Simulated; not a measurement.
An input:

Input:
```yaml
crystal:
  lattice:
    - [2.8959168752, 0.0, 0.0]
    - [-1.4479584376, 2.5079375812, 0.0]
    - [0.0, 0.0, 3.8892431761]
  atoms:
    - { symbol: W, position: [0.6666666667, 0.3333333333, 0.5] }
    - { symbol: N, position: [0.0, 0.0, 0.8187619542] }
    - { symbol: N, position: [0.0, 0.0, 0.1812380458] }
kpoints:
  mp_grid: { grid: [11, 11, 7] }
basis: { xc_grid: 2 }
hamiltonian:
  xc: pbesol
  pseudopotentials: { kind: paw }
scf:
  occupations: { method: gaussian, width: 0.01 }
relax:
  f_tol: 0.002
  max_steps: 60
  cell: { stress_tol: 0.03 }
output: { eigenvalues: true }
```

**Question.** How many symmetry operations and irreducible k-points will the run report?

**Answer.** 12 operations, 64 of 847 k-points.

**Question.** With a cutoff of 420 eV, how many plane waves at Γ?

**Answer.** 553.

It took about 14 core-seconds (a rough figure) on shared server cores.

Space group P-6m2. The workflow started from a Materials Project entry (that database holds measured and hypothetical structures alike); the Crystallography Open Database copy checked does not list it. Whether it is the stable phase at ambient conditions was not checked. The PBEsol relaxation kept the symmetry of its start; its stability against distortions is not shown here. No spin polarisation was allowed. Scalar-relativistic: spin–orbit coupling is off unless named, which matters more the heavier the elements.

Potentials: the later of the program's two PAW sets.

The program is a plane-wave DFT code.
